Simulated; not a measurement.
NaLiZnS2 (P3m1) from a database structure, relaxed with r2SCAN, was run in a PAW code under altered settings. All numbers are computed, without spin polarisation but where a row says otherwise.

```yaml
crystal:
  lattice:
    - [3.94378, 0.00000, 0.00000]
    - [-1.97189, 3.41541, 0.00000]
    - [0.00000, 0.00000, 6.75073]
  atoms:
    - { symbol: Na, position: [0.00000, 0.00000, 0.02454] }
    - { symbol: Li, position: [0.33333, 0.66667, 0.35604] }
    - { symbol: Zn, position: [0.66667, 0.33333, 0.61302] }
    - { symbol: S, position: [0.33333, 0.66667, 0.73499] }
    - { symbol: S, position: [0.66667, 0.33333, 0.27141] }
```

The base run's other keys:
```yaml
kpoints:
  mp_grid: { grid: [6, 6, 2] }
hamiltonian:
  xc: hse06
scf:
  occupations: { method: fixed }
  n_extra_bands: 5
```

It takes 17 iterations with 1787 plane waves at 420 eV and 14 k points, and leaves a mean stress of +0.57 GPa. The gap over this mesh is 3.065 eV. It ran on 4 threads of Intel(R) Xeon(R) Processor @ 2.50GHz (Skylake/Cascade Lake) (shared host).

Outcomes, with energy and stress as changes against the base:
```tsv
setting	outcome	ΔF (meV/atom)	Δ mean stress (GPa)	gap on the mesh (eV)	iterations	wall time
PBE hybrid, exx coeff 0.05, omega 0.5 1/Å	converged	–	+0.7	2.035	12	49 s
PBE hybrid, exx coeff 1.5, omega 0.1 1/Å	refused	–	–	–	–	0.05 s
scf.occupations: methfessel_paxton 0.05	converged	0.0	0.0	3.065	18	60 s
```
A dash marks a value that wasn't obtained or can't be compared. Stress is positive in compression. The base took 64 s. The base's mesh is coarse for a hybrid, so its own values aren't converged.

- PBE hybrid, exx coeff 0.05, omega 0.5 1/Å. That is 5 % exact exchange, screened with ω = 0.5 1/Å, against HSE06's 25 % screened at 0.208 1/Å. The mean stress moves by +0.7 GPa and the gap on the mesh by -1.031 eV (to 2.035). Totals of different functionals aren't comparable.
- PBE hybrid, exx coeff 1.5, omega 0.1 1/Å. The program doesn't start. Error: invalid value for `hamiltonian.xc.exx.coeff`: must be finite and in (0, 1]; got 1.5

Within 1 meV an atom, 0.1 GPa and 0.005 eV of the base stay: scf.occupations: methfessel_paxton 0.05.

The program warns that its thresholds are loose for a hybrid's stress.

The meshes of the hybrids are coarse, so their gaps aren't converged to the digits shown.
